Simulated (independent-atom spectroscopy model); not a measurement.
Simulated: angle-resolved photoelectron peak ratio of a uniform film on a substrate, with effective attenuation lengths from TPP-2M inelastic mean free paths (nominal band gaps) corrected for elastic scattering by the single-scattering albedo, Dirac-Hartree-Slater cross sections, magic-angle geometry in the dipole approximation. Angles are from the surface normal. Film La (5.93 g/cm³) on SiO₂ (2.2 g/cm³), photon energy 1486.7 eV, peaks La 3d5/2 (film) and O 1s (substrate).

Attenuation lengths: 1.19 nm for the film peak in the film, 1.61 nm for the substrate peak in the film and 2.59 nm in the substrate.

Q: The model is R = R∞·[1 − exp(−d/(L_f cos θ))]/exp(−d/(L_s cos θ)), with L_f and L_s the lengths of the film and substrate peaks in the film, and R∞ = 2.522 the ratio of the two bulk signals. How thick is the film?

| emission angle (°) | film/substrate ratio |
| --- | --- |
| 0 | 1.70 |
| 10 | 1.73 |
| 20 | 1.83 |
| 30 | 2.02 |
| 40 | 2.34 |
| 45 | 2.59 |
| 50 | 2.92 |
| 55 | 3.39 |

A: d = 0.69 nm. At normal emission 1 − exp(−d/L_f) = 0.440 and exp(−d/L_s) = 0.651, which gives R ≈ 1.70.
